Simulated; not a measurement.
Level of theory: DFT PBE, scalar-relativistic, plane waves, PAW. Cutoff 420 eV, Γ-centred meshes of about 0.25 Å⁻¹ or finer for metals and 0.3 Å⁻¹ for insulators (2π included), Gaussian smearing. No spin polarisation.

A search for Li2B3 relaxed 29 candidates briefly (structure types from databases with the species swapped and random cells on Wyckoff sites, of up to 10 atoms) and refined the best few, then tested the leader with random kicks and phonons.

The zero of energy is the elements' standard structures at the same level; no fitted shifts are applied.

Question: What did the search find?

Answer: Space group C2/m (No. 12), monoclinic, a = 11.439 Å, b = 2.918 Å, c = 6.484 Å, β = 95.5°. Li on its first site has 5 B at 2.29–2.51 Å and 1 B at 2.66 Å; Li on its second site has 6 B at 2.30–2.42 Å and 2 B at 2.65 Å; B on its first site has 4 B at 1.68–1.73 Å and 5 Li at 2.30–2.41 Å; around B on its second site lie 3 B at 1.68–1.73 Å, 2 B at 1.86 Å and 4 Li at 2.29–2.42 Å; around B on its third site lie 2 B at 1.68 Å, 2 B at 1.86 Å, 2 B at 2.04 Å and 5 Li at 2.51–2.66 Å. It came from a cell built on the sites of a database cell of Ga2O3 (C2/m). The next of the refined candidates lies 73 meV/atom higher. Its energy over the elements is −0.08 eV/atom, and it has no gap on the mesh. Its phonons show no imaginary mode at Γ, the only point computed. With its atoms moved at random it came back. 1 other screened cell within 0.15 eV/atom of the leader went unrefined.

```
Li B
1.0
     5.71959   -1.45876    0.00000
     5.71959    1.45876    0.00000
    -0.61706    0.00000    6.45465
Li B
4 6
Direct
  0.32211 0.32211 0.83712
  0.67789 0.67789 0.16288
  0.95256 0.95256 0.26095
  0.04743 0.04743 0.73905
  0.43055 0.43055 0.53608
  0.56945 0.56945 0.46392
  0.85506 0.85506 0.57569
  0.14494 0.14494 0.42431
  0.29213 0.29213 0.42504
  0.70787 0.70787 0.57496
```

It is the lowest that this search found, not a proven ground state; larger cells weren't tried, and a mixture of other phases may lie lower. The runs of the search kept here took about 170 CPU minutes on Arm Neoverse V1, a shared host. Some candidate types were left out of the draw beforehand, so a known form may be missing.
